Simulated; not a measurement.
BaCu₂S₂ in space group I4/mmm (No. 139; Ba on 2a, Cu on 4d, S on 4e) at seven volumes, DFT-PBE with PAW potentials, shape and atoms relaxed at each. One row is withheld.

```tsv
V (Å³/atom)	P (GPa)	gap on the k-mesh (eV)
17.613	7.79	0.40
18.193	4.73	0.47
18.774	2.16	0.53
19.355	0.00	0.58
19.935	-1.82	0.63
20.516	-3.35	0.66
21.097	?	?
```

Problem. Fit the shown pressures and predict the withheld one.

Solution. P = (3/2)B₀(x^(7/2) − x^(5/2))[1 + (3/4)(B′ − 4)(x − 1)] with x = (V₀/V)^(2/3). Least squares on the six rows gives V₀ = 19.354 Å³/atom, B₀ = 66.0 GPa, B′ = 4.75. At V = 21.097, x = 0.9441 and P = -4.64 GPa. The run itself gave -4.63 GPa.

Problem. Do the same for the gap.

Solution. A parabola in y = ln(V/V₀) gives E_g = 0.58 + (1.6)y + (-4)y² eV; at y = 0.0862 that is 0.69 eV. The run gave 0.68 eV.

The first step of the workflow began from a Materials Project structure, measured or hypothetical; the Crystallography Open Database copy checked does not list it. COD files the formula under space group No. 33, 62, so this cell is another polymorph or a model. Whether it is the stable phase at ambient conditions was not checked. The PBE relaxation kept the symmetry of its start; whether a distortion lowers the energy is not shown. No spin polarisation was allowed. Spin–orbit coupling is left out wherever it is not named.

Potentials: the later of the program's two PAW sets.
